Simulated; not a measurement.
A geometry of AlNi3 away from equilibrium: step 13 of the relaxation of a generated cell, AlNi3 placed in the AFLOW prototype AB3_mC16_12_g_ij (D0_15, as in AlCl3). Level of theory: PBEsol (plane waves to 420 eV, PAW, scalar-relativistic). Γ-centred k-mesh 8×8×7 on the run's cell (coarser than for final values), Fermi–Dirac smearing 0.05 eV.

```yaml
crystal:
  lattice:
    - [2.23497, -3.68394, 0.03714]
    - [2.23497, 3.68394, 0.03714]
    - [-1.38188, 0.00000, 5.61008]
  atoms:
    - { symbol: Al, position: [0.82475, 0.17525, 0.00000] }
    - { symbol: Al, position: [0.17525, 0.82475, 0.00000] }
    - { symbol: Ni, position: [0.29581, 0.29581, 0.31815] }
    - { symbol: Ni, position: [0.70419, 0.70419, 0.68185] }
    - { symbol: Ni, position: [0.94878, 0.62211, 0.33175] }
    - { symbol: Ni, position: [0.37789, 0.05122, 0.66825] }
    - { symbol: Ni, position: [0.05122, 0.37789, 0.66825] }
    - { symbol: Ni, position: [0.62211, 0.94878, 0.33175] }
```
Spin-polarised start, with parallel moments on Ni.

### Question
Which atoms carry the largest force, and which way does it point?

### Answer
0.02 eV/Å, on Ni3, Ni4 (atoms numbered as listed); on Ni3 its components are (0.00, 0.00, 0.02).

### Question
What is the pressure?

### Answer
+4.1 GPa, compression positive.

No spin polarisation in the result: the starting moments vanished. A magnetic state may lie lower.

The run could not lose the symmetry of its start, so the end can be a saddle point.

The end of the path is a generated cell of AlNi3: the first start was made by placing the elements on the sites of a structure type, and the end was not matched to a known phase here, so it may be hypothetical. Known forms of AlNi3 include space group No. 221.
